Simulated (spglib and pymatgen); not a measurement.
## InCl: one structure

```cif
data_Cl4In4
_chemical_formula_sum 'In4 Cl4'
_space_group_name_H-M_alt 'Cmcm'
_space_group_IT_number 63
_space_group_name_Hall '-C 2c 2'
_cell_length_a 4.32687
_cell_length_b 12.21527
_cell_length_c 4.43370
_cell_angle_alpha 90.000
_cell_angle_beta 90.000
_cell_angle_gamma 90.000
loop_
_space_group_symop_operation_xyz
  'x, y, z'
  '-x, -y, -z'
  '-x, -y, z+1/2'
  'x, y, -z+1/2'
  'x, -y, -z'
  '-x, y, z'
  '-x, y, -z+1/2'
  'x, -y, z+1/2'
  'x+1/2, y+1/2, z'
  '-x+1/2, -y+1/2, -z'
  '-x+1/2, -y+1/2, z+1/2'
  'x+1/2, y+1/2, -z+1/2'
  'x+1/2, -y+1/2, -z'
  '-x+1/2, y+1/2, z'
  '-x+1/2, y+1/2, -z+1/2'
  'x+1/2, -y+1/2, z+1/2'
loop_
_atom_site_label
_atom_site_type_symbol
_atom_site_symmetry_multiplicity
_atom_site_Wyckoff_symbol
_atom_site_fract_x
_atom_site_fract_y
_atom_site_fract_z
_atom_site_occupancy
In1 In 4 c 0.00000 0.39030 0.25000 1
Cl1 Cl 4 c 0.00000 0.15957 0.25000 1
```

Q: List the strongest reflections for Cu Kα radiation (λ = 1.54184 Å).

A: Simulated powder pattern, Cu Kα, λ = 1.54184 Å (kinematic, ideal powder, no thermal factors, no anomalous dispersion; the 30 strongest lines at most, above 1 %, up to 2θ = 90°):

| 2θ (°) | d (Å) | I/Imax (%) | hkl |
|---|---|---|---|
| 21.79 | 4.079 | 48 | (110) |
| 24.81 | 3.588 | 46 | (021) |
| 29.24 | 3.054 | 41 | (040) |
| 29.76 | 3.002 | 100 | (111) |
| 35.70 | 2.515 | 14 | (041) |
| 36.45 | 2.465 | 60 | (131) |
| 40.70 | 2.217 | 22 | (002) |
| 41.75 | 2.163 | 20 | (200) |
| 42.49 | 2.127 | 25 | (150) |
| 46.63 | 1.948 | 13 | (112) |
| 47.40 | 1.918 | 11 | (151) |
| 49.18 | 1.853 | 16 | (221) |
| 49.25 | 1.850 | 8.7 | (061) |
| 50.90 | 1.794 | 17 | (042) |
| 51.79 | 1.765 | 16 | (240) |
| 56.07 | 1.640 | 6.9 | (241) |
| 59.72 | 1.548 | 13 | (202) |
| 60.30 | 1.535 | 17 | (152) |
| 60.94 | 1.520 | 10.0 | (171) |
| 64.55 | 1.444 | 6.0 | (081) |
| 66.50 | 1.406 | 6.8 | (261) |
| 67.40 | 1.389 | 8.5 | (113) |
| 67.87 | 1.381 | 13 | (242) |
| 68.89 | 1.363 | 7.9 | (311) |
| 71.30 | 1.323 | 7.9 | (133) |
| 72.76 | 1.300 | 7.5 | (331) |
| 73.07 | 1.295 | 6.9 | (190) |
| 79.88 | 1.201 | 6.5 | (281) |
| 80.27 | 1.196 | 4.2 | (351)+(063) |
| 87.17 | 1.118 | 8.9 | (192) |

The structure is the DFT-relaxed one (GGA, GGA+U or r2SCAN) of Materials Project entry mp-571555. Worked out with spglib and pymatgen to 0.01 Å.
